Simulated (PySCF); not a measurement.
# H3ITi (SMILES [TiH3][I]): values from several kinds of calculation

| quantity | value | level | conditions |
|---|---|---|---|
| dipole moment | 0.14 D | B3LYP/def2-TZVPD, PySCF | [1] |
| dipole moment | 0.20 D | PBE/def2-TZVPD, PySCF | [1] |
| highest occupied level | -8.16 eV | B3LYP/def2-TZVPD, PySCF | [1] |
| highest occupied level | -7.40 eV | PBE/def2-TZVPD, PySCF | [1] |
| mean static polarisability | 81.6 bohr³ | B3LYP/def2-TZVPD, PySCF | [1] |
| mean static polarisability | 83.3 bohr³ | PBE/def2-TZVPD, PySCF | [1] |
| orbital gap | 4.74 eV | B3LYP/def2-TZVPD, PySCF | [1] |
| orbital gap | 3.05 eV | PBE/def2-TZVPD, PySCF | [1] |

[1] gas phase, geometry PBE0-D3(BJ)/def2-TZVP.

Each value carries the errors of the level beside it; levels differ from row to row.
